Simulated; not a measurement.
Values for one crystal, relaxed and computed with an electronic-structure code at the r²SCAN level (PAW); other levels are named.

Volume per atom: 10.44 Å³
Electronic character: metallic (no gap)
Density of states at the Fermi level: 0.42 states/eV per atom (mean over ±0.08 eV)
Formation energy from the elements (no fitted shifts): -315 meV/atom

Problem. Which compound is it?
A) YSi2Au2, I4/mmm (Y on 2a, Si on 4e, Au on 4d)
B) Co2Si, Pnma (Co on 4c, Co on 4c, Si on 4c)
C) SiMo3, A15 (Cr3Si type)
D) SrCuSi, P6_3/mmc (Sr on 2a, Si on 2c, Cu on 2d)

Solution. B, Co2Si, Pnma (Co on 4c, Co on 4c, Si on 4c)

The r²SCAN relaxation kept the symmetry of its start. Magnetic state: ferromagnetic, chosen from 3 collinear starts compared on coarse meshes (ties went to the first, and starts can fall back to one state), not a proven ground state. Other orbital occupations within this spin state were not tried. The references are the lowest solids computed at this level, not always the standard phases.

Potentials: the later of the program's two PAW sets.
